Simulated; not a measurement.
input.yaml

```yaml
crystal:
  lattice:
    - [1.9558034317, 1.1291836378, 6.4029925033]
    - [-1.9558034317, 1.1291836378, 6.4029925033]
    - [0.0, -2.2583672755, 6.4029925033]
  atoms:
    - { symbol: Li, position: [0.74619069, 0.74619069, 0.74619069] }
    - { symbol: Li, position: [0.25380931, 0.25380931, 0.25380931] }
    - { symbol: Br, position: [0.5, 0.5, 0.5] }
    - { symbol: Cl, position: [0.0, 0.0, 0.0] }
basis:
  ecutwfc: 420
kpoints:
  mp_grid: { grid: [9, 9, 9] }
hamiltonian:
  xc: pbesol
scf:
  occupations: { method: gaussian, width: 0.02 }
output:
  forces: true
  stress: true
  eigenvalues: true
```

It can be run as
```bash
dft run input.yaml --threads 1 --pin off --backend cpu --events-out ev --progress --plain --runs-dir out  # memory cap (--max-ram) not shown
```

Computed with DFT PBEsol, scalar-relativistic, plane waves, PAW.

Part of what the program printed, abridged (iterations and final results):

```
SCF iter   1: F=—  HF=-4209.868966 eV  |F-HF|=—  |Δ(HF+E_count)|=         —  Δρ=3.01e-3  dr2=1.16e-2  ethr=1.77e-3  ⟨swp⟩=7.1  Hψ=6644  notcnv=0
SCF iter   2: F=—  HF=-4209.865082 eV  |F-HF|=—  |Δ(HF+E_count)|=   3.88e-3  Δρ=9.89e-4  dr2=5.51e-4  ethr=5.80e-5  ⟨swp⟩=2.0  Hψ=2833  notcnv=0
SCF iter   3: F=—  HF=-4209.864915 eV  |F-HF|=—  |Δ(HF+E_count)|=   1.68e-4  Δρ=4.05e-4  dr2=9.52e-5  ethr=2.76e-6  ⟨swp⟩=2.1  Hψ=2043  notcnv=0
SCF iter   4: F=—  HF=-4209.864893 eV  |F-HF|=—  |Δ(HF+E_count)|=   2.13e-5  Δρ=7.55e-5  dr2=5.76e-6  ethr=4.76e-7  ⟨swp⟩=2.1  Hψ=1935  notcnv=0
SCF iter   5: F=—  HF=-4209.864894 eV  |F-HF|=—  |Δ(HF+E_count)|=   3.61e-7  Δρ=2.03e-5  dr2=1.95e-7  ethr=2.88e-8  ⟨swp⟩=2.3  Hψ=1614  notcnv=0
SCF iter   6: F=-4209.864894 eV  HF=-4209.864894 eV  |F-HF|=1.60e-9  |Δ(HF+E_count)|=   1.61e-7  Δρ=1.52e-6  dr2=1.65e-9  ethr=5.00e-10  ⟨swp⟩=6.1  Hψ=5705  notcnv=0
SCF 1 converged in 6 iterations: F = -4209.864894 eV  dr2 = 1.65e-9
SCF converged after 6 iterations
Free energy (F): -4209.864894 eV
Harris-Foulkes:  -4209.864894 eV  (|F-HF|=1.60e-9)
Internal energy: -4209.864894 eV  (E = F + TS)
E sigma→0 (E₀):  -4209.864894 eV
Fermi energy:    3.468415 eV
--- Per-component energies (eV) ---
  E_band       = -220.723789
  E_kinetic    = 335.843243
  E_local      = -687.538590  (includes V_loc(G=0)·N_el)
  E_nonlocal   = 32.895059
  E_hartree    = 191.569174
  E_xc         = -388.626052
  E_vxc        = -252.586156  (∫ρ·V_xc dr)
  E_paw        = -2883.830463  (= ΣΔE_a)
  E_vpaw       = -32.476410  (= ΣTr[D̂ρ^β])
  E_aug_tail   = 0.000122  (compensation charges beyond the density's cutoff)
  E_ewald      = -810.348090
  E_core_change = 0.170702  (= ΣΔE_core)
  E_smearing   =  0.000000  (= −TS)
--- Forces (eV/Å), atoms counted from 1 ---
  atom   1  Li     0.00000000     0.00000000    -0.00834962
  atom   2  Li     0.00000000     0.00000000     0.00834962
  atom   3  Br     0.00000000     0.00000000     0.00000000
  atom   4  Cl     0.00000000     0.00000000     0.00000000
--- Stress (GPa, compression-positive) ---
       -3.561045       0.000000       0.000000
        0.000000      -3.561045       0.000000
        0.000000       0.000000      -3.653178
  P = ⅓ Tr σ = -3.5918 GPa (-35.918 kbar)
--- Band table (eV; the first three rows and the last of 85) ---
  k-point 0: bands = ["-42.6768", "-42.6758", "-12.2449", "-11.7599", "-1.5897", "0.2849", "0.2849", "0.8376", "1.2410", "1.2410", "5.6958", "6.7793", "9.4726", "9.4726"]
  k-point 1: bands = ["-42.6767", "-42.6758", "-12.2107", "-11.7336", "-1.5141", "0.0261", "0.2336", "0.8013", "0.8545", "1.1636", "6.0684", "7.2380", "9.3738", "9.6910"]
  k-point 2: bands = ["-42.6764", "-42.6757", "-12.1207", "-11.6668", "-1.2940", "-0.5374", "0.0672", "0.1094", "0.6734", "0.9781", "6.8937", "7.9649", "9.4829", "10.2146"]
  k-point 84: bands = ["-42.6764", "-42.6761", "-12.1331", "-11.8256", "-0.7155", "-0.4681", "0.1547", "0.2301", "0.9157", "1.1639", "7.1106", "7.3460", "9.9528", "10.0650"]
```

Self-consistency was reached.

Timing: the PBEsol single point behind this (4 atoms in its input) needed 2.7 s (wall time) on one thread (processor not recorded). The program was a development build.
